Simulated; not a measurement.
**CsHg: reading a single point**

```xyz
2
Lattice="0.0000 3.4320 3.4320 3.4320 0.0000 3.4320 3.4320 3.4320 0.0000" Properties=species:S:1:pos:R:3 pbc="T T T"
Cs    0.0000    0.0000    0.0000
Hg    3.4320    3.4320    3.4320
```

Level: PBE, no spin polarisation; 420 eV; 9×9×9 Γ-centred mesh; fermi-dirac occupations (width 0.1 eV); the program, fixed geometry.

Q: How is the charge shared?

A: Bader charges in e: Cs +0.54, Hg -0.54. In the mean Cs gives up most and Hg takes most.

Q: Describe some of the short contacts.

A: Cs–Hg at 3.43 Å: least valence density 0.11 e/Å³ and ELF 0.09 there. Both are smooth PAW fields, read partly inside the augmentation spheres.

Q: Is it stable against the elements?

A: 0.05 eV an atom against the elements' usual phases (free molecules for gases, crystals otherwise, with no correction for O₂ or N₂), too near zero to call. Relaxing would lower it.

Q: Is the cell too large or too small?

A: The pressure is 5.1 GPa (compression positive), so with the atoms held at these fractions the cell would first expand.

Q: What happens at the Fermi level?

A: It is a metal, with about 1.4 states/eV a cell as the mean within 0.25 eV of the Fermi level.

Origin: a known structure type with other elements, at an estimated volume, so it need not be a known compound.

Run time: the run behind this (2 atoms in its input) took 18 s of wall time on one thread (processor not recorded). The program was a development build.
